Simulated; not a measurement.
A starting guess for Rb:

```
CELL_PARAMETERS angstrom
     -2.79500     2.79500     2.79500
      2.79500    -2.79500     2.79500
      2.79500     2.79500    -2.79500
ATOMIC_POSITIONS crystal
  Rb 0.00000 0.00000 0.00000
```

Question: What pressure does r²SCAN+D4 in a plane-wave PAW code find here?

Answer: 0.2 GPa.

Question: Cell and atoms are relaxed under the start's symmetry. What changes?

Answer: The volume grows by 6.8 % and the energy changes by -4 meV/atom; space group Im-3m. Structure at the end of this first relaxation, on a coarse k-mesh:
```
CELL_PARAMETERS angstrom
     -2.85720     2.85720     2.85720
      2.85720    -2.85720     2.85720
      2.85720     2.85720    -2.85720
ATOMIC_POSITIONS crystal
  Rb 0.00000 0.00000 0.00000
```

Symmetry was held in the r²SCAN+D4 relaxation. The pairwise dispersion correction was not fitted to metals.

Potentials: the later of the program's two PAW sets.
